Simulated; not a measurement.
One stationary structure of InAs. Space group Fm-3m (No. 225), rock salt type. These are r2SCAN (plane waves to 500 eV, PAW, scalar-relativistic) values and carry that method's errors.

```cif
data_AsIn
_chemical_formula_sum 'As1 In1'
_space_group_name_H-M_alt 'P 1'
_space_group_IT_number 1
_cell_length_a 4.02032
_cell_length_b 4.02032
_cell_length_c 4.02032
_cell_angle_alpha 60.000
_cell_angle_beta 60.000
_cell_angle_gamma 60.000
loop_
_space_group_symop_operation_xyz
  'x, y, z'
loop_
_atom_site_label
_atom_site_type_symbol
_atom_site_fract_x
_atom_site_fract_y
_atom_site_fract_z
_atom_site_occupancy
As1 As 0.00000 0.00000 0.00000 1
In1 In 0.50000 0.50000 0.50000 1
```

For InAs, the volume per atom is 22.97 Å³. The band gap is zero (metallic). The density of states at the Fermi level is about 0.56 states/eV/atom (0.05 eV Fermi–Dirac broadening, 14×14×14 k-mesh), the shortest distances comes out as As–In 2.84 Å and the k-mesh comes out as 14×14×14.

Band energies at high-symmetry points (eV from the Fermi level; labels of this space group; no spin-orbit coupling), from −5 eV up to 3.3 eV:

| point | energies |
|---|---|
| Γ | -0.24 -0.24 -0.24 0.09 |
| X | -2.71 -2.41 -2.41 |
| U | -4.45 -1.71 0.12 |
| K | -4.45 -1.71 0.12 |
| L | 0.19 0.19 2.67 |
| W | -4.87 -3.95 -3.95 2.53 |

No spin polarisation in the result.

The run could not lose the symmetry of its start.

All atoms sit on sites fixed by symmetry, so only the cell could relax.

The relaxed structure has the type that InAs is known to take under pressure; here it was relaxed at zero pressure, from a generated start.
